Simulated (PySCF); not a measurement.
## What different calculations give for ClSr (SMILES [Cl][Sr], multiplicity 2)

```
quantity                        value                    level  conditions
--------------------------  ---------  -----------------------  ----------
dipole moment                  5.10 D  B3LYP/def2-TZVPD, PySCF         [1]
dipole moment                  4.76 D    PBE/def2-TZVPD, PySCF         [1]
dipole moment                  4.79 D   PBE0/def2-TZVPD, PySCF         [1]
dipole moment                  4.57 D  ωB97X/def2-TZVPD, PySCF         [1]
mean static polarisability  163 bohr³  B3LYP/def2-TZVPD, PySCF         [1]
mean static polarisability  179 bohr³    PBE/def2-TZVPD, PySCF         [1]
mean static polarisability  185 bohr³   PBE0/def2-TZVPD, PySCF         [1]
mean static polarisability  204 bohr³  ωB97X/def2-TZVPD, PySCF         [1]
```

[1] gas phase, geometry B3LYP-D3(BJ)/def2-TZVPD.

Read each number with its level of theory.
